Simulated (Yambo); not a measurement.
BSE-type run in Yambo on CsCdBr₃ (cubic perovskite, space group Pm-3m, No. 221), at zero momentum.

Quantum ESPRESSO step (LDA, PseudoDojo standard norm-conserving files, scalar-relativistic):
```
&CONTROL
  calculation = 'nscf'
  pseudo_dir = './pseudo'
  outdir = './out'
/
&SYSTEM
  ibrav = 0
  nat = 5
  ntyp = 3
  ecutwfc = 102.0
  ecutrho = 408.0
  occupations = 'fixed'
  force_symmorphic = .true.
  nbnd = 91
/
&ELECTRONS
  conv_thr = 5e-09
  diago_full_acc = .true.
  diago_thr_init = 1e-08
/
ATOMIC_SPECIES
Br 79.9040 Br.upf
Cd 112.4140 Cd.upf
Cs 132.9055 Cs.upf
CELL_PARAMETERS angstrom
  5.530070000000   0.000000000000   0.000000000000
  0.000000000000   5.530070000000   0.000000000000
  0.000000000000   0.000000000000   5.530070000000
ATOMIC_POSITIONS crystal
Br   0.000000000000   0.500000000000   0.500000000000
Br   0.500000000000   0.000000000000   0.500000000000
Br   0.500000000000   0.500000000000   0.000000000000
Cd   0.500000000000   0.500000000000   0.500000000000
Cs   0.000000000000   0.000000000000   0.000000000000
K_POINTS automatic
4 4 4 0 0 0
```

Yambo input:
```
rim_cut
optics
bse
bss
dipoles
em1s
RandQpts= 1000000
RandGvec= 1 Ry
FFTGvecs= 40 Ry
Chimod= "HARTREE"
BSKmod= "SEX"
BSEmod= "resonant"
BSSmod= "hs"
BSENGexx= 15 Ry
BSENGBlk= 3 Ry
% KfnQP_E
 1.681 | 1.0 | 1.0 |
%
% BSEQptR
 1 | 1 |
%
% BSEBands
 9 | 32 |
%
% BEnRange
 0.0 | 10.2 | eV
%
% BDmRange
 0.15 | 0.15 | eV
%
BEnSteps= 204
% BLongDir
 1.0 | 0.0 | 0.0 |
%
BSHayTrs= -0.02
BSSNEig= 24
WRbsWF
% BndsRnXs
 5 | 85 |
%
NGsBlkXs= 3 Ry
% LongDrXs
 1.0 | 1.0 | 1.0 |
%
```

From the report:

The dimension is k points × valence × conduction bands = 64 × 17 × 7 = 7616.
```
   [SLEPC] Approach                          : Krylov-Schur
   [SLEPC] Number of requested eigenvalues   :  24
   [SLEPC] Number of eigenvalues        [NEV]:  24
    [K] Dimension                                    :   7616
    [K] Bands                                        :    9   32
    [K] Exchange res                                 : yes
    [K] Correlation res                              : yes
    [K] W interaction is bare                        : no
    [K] RL vectors exchange                          :  1189
    [K] RL vectors correlation                       :  123
    [W] Matrix size                                  :  123
    [W] Bands                                        :    5   85
    [W] Coulomb Cutoff                               : none
    [W] Hxc Kernel                                   : HARTREE
```

Spin-orbit coupling is not included.

Geometry of the Materials Project entry, not relaxed at this level.
